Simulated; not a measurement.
MgS:
```cif
data_Mg4S4
_chemical_formula_sum 'Mg4 S4'
_space_group_name_H-M_alt 'Fm-3m'
_space_group_IT_number 225
_space_group_name_Hall '-F 4 2 3'
_cell_length_a 5.18179
_cell_length_b 5.18179
_cell_length_c 5.18179
_cell_angle_alpha 90.000
_cell_angle_beta 90.000
_cell_angle_gamma 90.000
loop_
_atom_site_label
_atom_site_type_symbol
_atom_site_symmetry_multiplicity
_atom_site_Wyckoff_symbol
_atom_site_fract_x
_atom_site_fract_y
_atom_site_fract_z
_atom_site_occupancy
Mg1 Mg 4 a 0.00000 0.00000 0.00000 1
S1 S 4 b 0.50000 0.50000 0.50000 1
```
(The calculation used a cell of 2 atoms; values per cell refer to that cell.)

Relaxed with PBEsol.

Give the optical modes at the zone centre with their infrared activity from DFPT, plane-wave PAW PBEsol.

Transverse frequencies, without the LO–TO term; a row sums one degenerate level.

| ω (cm⁻¹) | degeneracy | IR ((D/Å)²/amu) | activity | symmetry |
|---|---|---|---|---|
| 243 | 3 | 26.71 | IR | T1u |

How high does the top mode go among those that the LO–TO term moves?

397 cm⁻¹ for q along x.

Symmetry was held in the PBEsol relaxation; phonons on a q-mesh show no instability.

Potentials: the earlier of the program's two PAW sets. The files were generated under PBE; for other functionals the program regenerates the frozen cores, and for LDA and PBEsol the local potential too.
